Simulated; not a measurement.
## Is this BaNbCu₂ stable against decomposition?

All numbers below come from DFT PBE, scalar-relativistic, plane waves, PAW. Settings: cutoff 420 eV, Γ-centred meshes spaced at most about 0.3 Å⁻¹, and about 0.25 Å⁻¹ or finer for metals (2π included), Gaussian smearing. No spin polarisation.

Energies over the elements count from the elements' standard structures at the same level, with no fitted energy shifts.

All energies are static (0 K, no zero-point motion).

The competitors are the elements and 3 reference phases of this chemical system (from databases or known types: BaCu, BaCu13, Nb3Cu), relaxed at the same level; other known phases may be missing.

The candidate was reached from: NbInSe2 type (P-6m2).

```cif
data_structure
_symmetry_space_group_name_H-M 'P-6m2'
_symmetry_Int_Tables_number 187
_cell_length_a 3.8376
_cell_length_b 3.8376
_cell_length_c 7.5320
_cell_angle_alpha 90.000
_cell_angle_beta 90.000
_cell_angle_gamma 120.000
_cell_volume 96.07
loop_
_atom_site_label
_atom_site_type_symbol
_atom_site_symmetry_multiplicity
_atom_site_Wyckoff_symbol
_atom_site_fract_x
_atom_site_fract_y
_atom_site_fract_z
_atom_site_occupancy
Ba1 Ba 1 e 0.66667 0.33333 0.00000 1
Nb1 Nb 1 f 0.66667 0.33333 0.50000 1
Cu1 Cu 2 g 0.00000 0.00000 0.67589 1
```

Q: Into what would it decompose?

A: Its formation energy is 0.633 eV/atom. The lowest competing mixture at this composition is this:

```csv
phase,space group,source,share of atoms,ΔE_f (eV/atom)
Nb,-,element,0.2500,0.000
BaCu13,Fm-3c (No. 226),Materials Project,0.2917,-0.022
BaCu,P6_3/mmc (No. 194),Materials Project,0.4583,-0.084
```

The mixture lies at -0.045 eV/atom, and the candidate lies 0.68 eV/atom above it. The candidate matches no cell in the subsets of the Crystallography Open Database and the Materials Project at hand. A phase this far over the hull is unlikely to be made.
